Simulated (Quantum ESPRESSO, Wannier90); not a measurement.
# SnS$_{2}$ monolayer, plane waves to Wannier functions

Cell from Materials Project (mp-9984), symmetrised, no further relaxation. Level: PBEsol, no spin polarisation, no spin-orbit coupling; pw.x of Quantum ESPRESSO at 58 Ry with PseudoDojo potentials, 12×12×1 k-points, Wannier90. Density: 12×12×1 mesh, cold smearing 0.01 Ry. The layer is cut from the bulk entry, unrelaxed, and repeats every 16.9 Å along c. Spin-orbit coupling is left out although heavy elements are present.

Input w.win:

```
num_bands = 21
num_wann = 12
exclude_bands = 1-5
num_iter = 0
conv_tol = 1.0e-6
conv_window = 4
dis_num_iter = 1000
dis_conv_tol = 1.0e-6
dis_froz_max = 0.76
write_hr = true
write_u_matrices = true
begin projections
Sn: s;p
S: s;p
end projections
begin unit_cell_cart
ang
    3.6758497919    0.0000000000    0.0000000000
   -1.8379248960    3.1833793003    0.0000000000
    0.0000000000    0.0000000000   16.9219867495
end unit_cell_cart
begin atoms_frac
Sn   0.3333333333 -0.3333333333  0.0000109375
S    0.0000000000  0.0000000000 -0.0863369885
S   -0.3333333333  0.3333333333  0.0863369885
end atoms_frac
mp_grid = 12 12 1
begin kpoints
0.0000000000 0.0000000000 0.0000000000
0.0000000000 0.0833333333 0.0000000000
0.0000000000 0.1666666667 0.0000000000
... (141 more lines: the 12x12x1 mesh through Gamma)
end kpoints
```

On the energy scale of pw.x, whose zero is arbitrary, the valence-band maximum lies at -2.29 eV. Lines of w_hr.dat (R1 R2 R3 m n Re Im, eV) for R = 0 and one of the shortest lattice vectors, rounded to 0.01 eV, lines under 0.02 eV left out; orbitals in order: Sn1 s, Sn1 pz, Sn1 px, Sn1 py, S2 s, S2 pz, S2 px, S2 py, S3 s, S3 pz, S3 px, S3 py.

```
    0    0    0    1    1    -5.59     0.00
    0    0    0    5    1    -1.03     0.00
    0    0    0    6    1    -1.07     0.00
    0    0    0    7    1    -1.34     0.00
    0    0    0    8    1     0.78     0.00
    0    0    0    2    2     1.16     0.00
    0    0    0    5    2     1.06     0.00
    0    0    0    6    2     0.25     0.00
    0    0    0    7    2     1.36     0.00
    0    0    0    8    2    -0.79     0.00
    0    0    0   10    2     0.03     0.00
    0    0    0    3    3     0.87     0.00
    0    0    0    5    3     1.27     0.00
    0    0    0    6    3     1.30     0.00
    0    0    0    7    3     1.04     0.00
    0    0    0    8    3    -1.03     0.00
    0    0    0   12    3    -0.02     0.00
    0    0    0    4    4     0.87     0.00
    0    0    0    5    4    -0.73     0.00
    0    0    0    6    4    -0.75     0.00
    0    0    0    7    4    -1.03     0.00
    0    0    0    8    4    -0.15     0.00
    0    0    0   11    4    -0.02     0.00
    0    0    0    1    5    -1.03     0.00
    0    0    0    2    5     1.06     0.00
    0    0    0    3    5     1.27     0.00
    0    0    0    4    5    -0.73     0.00
    0    0    0    5    5   -12.59     0.00
    0    0    0    6    5    -0.30     0.00
    0    0    0    1    6    -1.07     0.00
    0    0    0    2    6     0.25     0.00
    0    0    0    3    6     1.30     0.00
    0    0    0    4    6    -0.75     0.00
    0    0    0    5    6    -0.30     0.00
    0    0    0    6    6    -2.74     0.00
    0    0    0   10    6     0.07     0.00
    0    0    0   11    6    -0.03     0.00
    0    0    0    1    7    -1.34     0.00
    0    0    0    2    7     1.36     0.00
    0    0    0    3    7     1.04     0.00
    0    0    0    4    7    -1.03     0.00
    0    0    0    7    7    -2.73     0.00
    0    0    0   10    7    -0.03     0.00
    0    0    0   12    7    -0.08     0.00
    0    0    0    1    8     0.78     0.00
    0    0    0    2    8    -0.79     0.00
    0    0    0    3    8    -1.03     0.00
    0    0    0    4    8    -0.15     0.00
    0    0    0    8    8    -2.73     0.00
    0    0    0   11    8    -0.08     0.00
    0    0    0   12    8    -0.11     0.00
    0    0    0    9    9   -12.59     0.00
    0    0    0   10    9     0.30     0.00
    0    0    0    2   10     0.03     0.00
    0    0    0    6   10     0.07     0.00
    0    0    0    7   10    -0.03     0.00
    0    0    0    9   10     0.30     0.00
    0    0    0   10   10    -2.74     0.00
    0    0    0    4   11    -0.02     0.00
    0    0    0    6   11    -0.03     0.00
    0    0    0    8   11    -0.08     0.00
    0    0    0   11   11    -2.73     0.00
    0    0    0    3   12    -0.02     0.00
    0    0    0    7   12    -0.08     0.00
    0    0    0    8   12    -0.11     0.00
    0    0    0   12   12    -2.73     0.00
   -1   -1    0    1    1     0.03     0.00
   -1   -1    0    3    1     0.04     0.00
   -1   -1    0    4    1     0.06     0.00
   -1   -1    0   10    1    -0.02     0.00
   -1   -1    0   11    1    -0.05     0.00
   -1   -1    0   12    1     0.05     0.00
   -1   -1    0    2    2    -0.16     0.00
   -1   -1    0    3    2     0.06     0.00
   -1   -1    0    4    2    -0.03     0.00
   -1   -1    0    6    2     0.03     0.00
   -1   -1    0   10    2    -0.03     0.00
   -1   -1    0   11    2    -0.06     0.00
   -1   -1    0   12    2     0.04     0.00
   -1   -1    0    1    3    -0.04     0.00
   -1   -1    0    2    3     0.06     0.00
   -1   -1    0    3    3     0.05     0.00
   -1   -1    0    4    3     0.29     0.00
   -1   -1    0    7    3    -0.03     0.00
   -1   -1    0   10    3    -0.04     0.00
   -1   -1    0   11    3    -0.02     0.00
   -1   -1    0    1    4    -0.06     0.00
   -1   -1    0    2    4    -0.03     0.00
   -1   -1    0    3    4     0.29     0.00
   -1   -1    0    4    4     0.38     0.00
   -1   -1    0    9    4    -0.03     0.00
   -1   -1    0   11    4    -0.03     0.00
   -1   -1    0   12    4     0.08     0.00
   -1   -1    0    5    5    -0.03     0.00
   -1   -1    0    7    5     0.03     0.00
   -1   -1    0    8    5     0.07     0.00
   -1   -1    0    9    5    -0.09     0.00
   -1   -1    0   10    5     0.07     0.00
   -1   -1    0   12    5     0.13     0.00
   -1   -1    0    2    6     0.03     0.00
   -1   -1    0    6    6    -0.12     0.00
   -1   -1    0    8    6    -0.13     0.00
   -1   -1    0    9    6    -0.07     0.00
   -1   -1    0   10    6     0.11     0.00
   -1   -1    0   12    6     0.09     0.00
   -1   -1    0    4    7     0.02     0.00
   -1   -1    0    5    7    -0.04     0.00
   -1   -1    0    6    7     0.12     0.00
   -1   -1    0    8    7     0.23     0.00
   -1   -1    0   11    7     0.05     0.00
   -1   -1    0    3    8     0.02     0.00
   -1   -1    0    5    8    -0.06     0.00
   -1   -1    0    6    8     0.05     0.00
   -1   -1    0    7    8     0.09     0.00
   -1   -1    0    8    8     0.20     0.00
   -1   -1    0    9    8    -0.13     0.00
   -1   -1    0   10    8     0.09     0.00
   -1   -1    0   12    8     0.21     0.00
   -1   -1    0    3    9     0.03     0.00
   -1   -1    0    5    9    -0.09     0.00
   -1   -1    0    6    9    -0.07     0.00
   -1   -1    0    7    9     0.11     0.00
   -1   -1    0    8    9     0.06     0.00
   -1   -1    0    9    9    -0.03     0.00
   -1   -1    0   11    9     0.04     0.00
   -1   -1    0   12    9     0.06     0.00
   -1   -1    0    1   10    -0.02     0.00
   -1   -1    0    2   10    -0.03     0.00
   -1   -1    0    3   10    -0.03     0.00
   -1   -1    0    4   10     0.03     0.00
   -1   -1    0    5   10     0.07     0.00
   -1   -1    0    6   10     0.11     0.00
   -1   -1    0    7   10    -0.08     0.00
   -1   -1    0    8   10    -0.05     0.00
   -1   -1    0   10   10    -0.12     0.00
   -1   -1    0   11   10     0.12     0.00
   -1   -1    0   12   10     0.05     0.00
   -1   -1    0    1   11    -0.07     0.00
   -1   -1    0    2   11    -0.06     0.00
   -1   -1    0    3   11     0.08     0.00
   -1   -1    0    4   11     0.04     0.00
   -1   -1    0    5   11    -0.11     0.00
   -1   -1    0    6   11    -0.08     0.00
   -1   -1    0    7   11     0.17     0.00
   -1   -1    0    8   11     0.07     0.00
   -1   -1    0    9   11    -0.03     0.00
   -1   -1    0   12   11     0.09     0.00
   -1   -1    0    2   12     0.03     0.00
   -1   -1    0    3   12     0.02     0.00
   -1   -1    0    5   12    -0.06     0.00
   -1   -1    0    6   12    -0.05     0.00
   -1   -1    0    7   12     0.07     0.00
   -1   -1    0    8   12     0.09     0.00
   -1   -1    0    9   12    -0.07     0.00
   -1   -1    0   10   12    -0.13     0.00
   -1   -1    0   11   12     0.23     0.00
   -1   -1    0   12   12     0.20     0.00
```
